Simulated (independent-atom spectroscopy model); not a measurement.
Calculated: angle-resolved photoelectron peak ratio of a uniform film on a substrate, with effective attenuation lengths from TPP-2M inelastic mean free paths (nominal band gaps) corrected for elastic scattering by the single-scattering albedo, Dirac-Hartree-Slater cross sections, magic-angle geometry in the dipole approximation. Angles are from the surface normal. Film Hf (11.96 g/cm³) on Si (2.33 g/cm³), photon energy 9251.7 eV, peaks Hf 3p3/2 (film) and Si 1s (substrate).

Attenuation lengths: 8.76 nm for the film peak in the film, 9.06 nm for the substrate peak in the film and 12.1 nm in the substrate.

Q: The model is R = R∞·[1 − exp(−d/(L_f cos θ))]/exp(−d/(L_s cos θ)), with L_f and L_s the lengths of the film and substrate peaks in the film, and R∞ = 2.582 the ratio of the two bulk signals. How thick is the film?

| emission angle (°) | film/substrate ratio |
| --- | --- |
| 0 | 1.34 |
| 10 | 1.36 |
| 20 | 1.44 |
| 30 | 1.60 |
| 40 | 1.87 |
| 45 | 2.07 |
| 50 | 2.35 |
| 55 | 2.74 |

A: d = 3.7 nm. At normal emission 1 − exp(−d/L_f) = 0.345 and exp(−d/L_s) = 0.665, which gives R ≈ 1.34.
